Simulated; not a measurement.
The cell whose phonons are given is a generated cell of Nb2C: the first start was made by placing the elements on the sites of a structure type, and the end was not matched to a known phase here, so it may be hypothetical.

Phonons of a relaxed structure of Nb$_{2}$C by density-functional perturbation theory (low response-accuracy setting, no LO–TO term) at the zone centre. Calculation: PBEsol (plane waves to 420 eV, PAW, scalar-relativistic). Γ-centred k-mesh 8×8×12, Fermi–Dirac smearing 0.05 eV. The values are rounded to 5 cm⁻¹; in metals and narrow-gap cells they move by 10 % and more with mesh and smearing.

```xyz
9
Lattice="6.4436 0.0000 0.0000 -3.2218 5.5803 0.0000 0.0000 0.0000 3.2017" Properties=species:S:1:pos:R:3 pbc="T T T"
Nb     1.6369     0.0000     0.0000
Nb    -0.8185     1.4176     0.0000
Nb     2.4033     4.1627     0.0000
Nb     3.7547     0.0000     1.6009
Nb    -1.8774     3.2517     1.6009
Nb     1.3444     2.3286     1.6009
C      0.0000     0.0000     1.6009
C      0.0000     3.7202     0.0000
C      3.2218     1.8601     0.0000
```

Space group P-62m (No. 189), AFLOW prototype A2B_hP9_189_fg_bc (C22, as in Fe2P).

```tsv
q	wavenumbers (cm⁻¹; i marks imaginary)
Γ	150i (×2), 0 (×3), 40, 120 (×2), 175 (×2), 195, 200, 215 (×2), 235, 240 (×2), 265, 295 (×2), 305, 315, 370 (×2), 405 (×2), 520
```

It is dynamically unstable: imaginary modes at Γ (150i cm⁻¹).

Following the mode at Γ (one member of a degenerate set): The pattern moves Nb by 1.00, C by 0.92 (largest amplitude of each element, relative to the largest of all) and lowers the symmetry to Pm (No. 6) in a cell of 9 atoms. On relaxation it does not go back: it reaches Pm (No. 6), 0.19 eV/atom below the parent; volume +3.4 %.

```cif
data_C3Nb6
_chemical_formula_sum 'Nb6 C3'
_space_group_name_H-M_alt 'Pm'
_space_group_IT_number 6
_space_group_name_Hall 'P -2y'
_cell_length_a 5.96299
_cell_length_b 3.14328
_cell_length_c 6.57651
_cell_angle_alpha 90.000
_cell_angle_beta 105.038
_cell_angle_gamma 90.000
loop_
_atom_site_label
_atom_site_type_symbol
_atom_site_symmetry_multiplicity
_atom_site_Wyckoff_symbol
_atom_site_fract_x
_atom_site_fract_y
_atom_site_fract_z
_atom_site_occupancy
Nb1 Nb 1 a 0.74289 0.00000 0.08781 1
Nb2 Nb 1 a 0.96602 0.00000 0.77602 1
Nb3 Nb 1 a 0.30116 0.00000 0.22704 1
Nb4 Nb 1 b 0.33829 0.50000 0.87316 1
Nb5 Nb 1 b 0.02676 0.50000 0.42586 1
Nb6 Nb 1 b 0.57964 0.50000 0.56685 1
C1 C 1 b 0.04313 0.50000 0.06546 1
C2 C 1 a 0.74382 0.00000 0.41774 1
C3 C 1 a 0.27970 0.00000 0.60286 1
```

No spin polarisation in the result.
